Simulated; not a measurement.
Nb$_{2}$OTe$_{2}$:
```
Nb2OTe2
1.0
    4.16574     0.00000     0.00000
    0.00000     4.16574     0.00000
    0.00000     0.00000    34.00000
O Nb Te
1 2 2
Direct
  0.00000   0.00000   0.50000
  0.50000   0.00000   0.50000
  0.00000   0.50000   0.50000
  0.50000   0.50000   0.56028
  0.50000   0.50000   0.43972
```
Free-standing layer in the xy plane with vacuum along z and no interaction between images.

Relaxed with PBE. Special points in fractions of this cell's reciprocal vectors: M (0.500, 0.500, 0.000); Γ (0.000, 0.000, 0.000); X (0.000, 0.500, 0.000).

Question: List the band energies nearest the Fermi level at these points for plane-wave PAW PBE.

Answer: In eV from the Fermi level; about four levels below and three above (degenerate sets whole), none deeper than 8.9 eV; points with the same levels are listed once.

| k | below | above |
|---|---|---|
| M | -2.90 -2.90 -2.66 -1.14 -1.14 | 1.11 1.42 1.74 |
| Γ | -1.88 -1.23 -1.23 -1.16 | 0.06 0.72 0.72 |
| X | -2.79 -2.12 -0.49 -0.36 | 0.22 0.63 0.91 |

Space group P4/mmm (V2Se2O-type). The layer was typed in or built on a layer type; whether it exists free-standing was not checked. The cell was relaxed with PBE under the symmetry of its start. At this level the layer in this symmetric structure is dynamically unstable (an imaginary phonon at Γ). The workflow began spin-polarised and lost its moments. Scalar-relativistic: spin–orbit coupling is off unless named, which matters more the heavier the elements.

Potentials: the later of the program's two PAW sets.
